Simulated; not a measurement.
# Ti₅Ge₃ under compression: one row to predict

It was reached by relaxing an invented guess, and it needn't be the stable form of this composition.

The calculation used DFT PBE, scalar-relativistic, plane waves, PAW. Plane waves to 420 eV, a 6×6×6 mesh through Γ for the 16-atom cell and 0.10 eV Gaussian smearing; no spin polarisation.

```cif
data_structure
_symmetry_space_group_name_H-M 'P6_3/mcm'
_symmetry_Int_Tables_number 193
_cell_length_a 7.5815
_cell_length_b 7.5815
_cell_length_c 5.2214
_cell_angle_alpha 90.000
_cell_angle_beta 90.000
_cell_angle_gamma 120.000
_cell_volume 259.91
loop_
_atom_site_label
_atom_site_type_symbol
_atom_site_symmetry_multiplicity
_atom_site_Wyckoff_symbol
_atom_site_fract_x
_atom_site_fract_y
_atom_site_fract_z
_atom_site_occupancy
Ti1 Ti 4 d 0.33333 0.66667 0.00000 1
Ti2 Ti 6 g 0.74943 0.74943 0.25000 1
Ge1 Ge 6 g 0.61044 0.00000 0.25000 1
```

The cell was set to several volumes, with shape and atoms relaxed at each where symmetry leaves them free. Pressure is positive in compression, and energies count from the lowest row. No row has a gap on its mesh.

```
row  V (Å³/atom)  P (GPa)  ΔE (meV/atom)
  1       14.295    21.68          117.6
  2       14.783        ?              ?
  3       15.270     9.13           26.1
  4       15.757     4.21            6.2
  5       16.245     0.00            0.0
  6       16.732    -3.58            5.6
  7       17.219    -6.62           21.3
  8       17.869    -9.97           55.2
```

Problem. Find B = −V·ΔP/ΔV from rows 4 and 6 and from rows 1 and 3, and from the two its slope B′ and its value B0 at zero pressure.

Solution. Rows 4 and 6 give −(15.757 + 16.732)/2 × (-3.58 − (4.21))/(16.732 − 15.757) = 129.8 GPa at a mean pressure of 0.31 GPa. Rows 1 and 3 give −(14.295 + 15.270)/2 × (9.13 − (21.68))/(15.270 − 14.295) = 190.3 GPa at a mean pressure of 15.41 GPa. So B′ = (190.3 − 129.8)/(15.41 − (0.31)) = 4.01 and B0 = 129.8 − 4.01 × (0.31) = 128.6 GPa. A third-order Birch–Murnaghan fit to all the energies gives B0 = 128.7 GPa and B′ = 4.3.

Problem. Estimate the pressure and energy of row 2.

Solution. From row 5, V0 = 16.245 × (1 + (0.00)/128.6) = 16.245 Å³/atom. Murnaghan's form P = (B0/B′)·[(V0/V)^B′ − 1] gives (128.6/4.01) × [(16.245/14.783)^4.01 − 1] = 14.74 GPa; the computed pressure is 14.91 GPa, so the estimate is off by -0.17 GPa. The work of compression from row 3, with the mean of the two pressures, gives ΔE = 26.1 + (14.74 + 9.13)/2 × (15.270 − 14.783)/160.2 × 1000 = 62.4 meV/atom (1 eV/Å³ = 160.2 GPa); the computed value is 62.4 meV/atom.

All volumes keep the k mesh of the relaxed cell. A later test with randomly moved atoms came back to the same energy, though modes that don't fit the test's cell weren't probed.

Wall time of the runs with 16 atoms in the input, where recorded: PBE cell relaxation (2 runs), 33 s to 2.1 min each; PBE fixed-volume relaxation (7 runs), 2.2 to 2.5 min each. They ran on one thread of Intel Xeon 6975P-C (Granite Rapids). Launch command: `dft run input.yaml --threads 1 --pin off --max-ram 2560MiB --backend cpu --events-out ev --progress --plain --runs-dir out`. The times give a sense of scale, and aren't a controlled comparison. The hosts were shared with other jobs. The program was a development build.
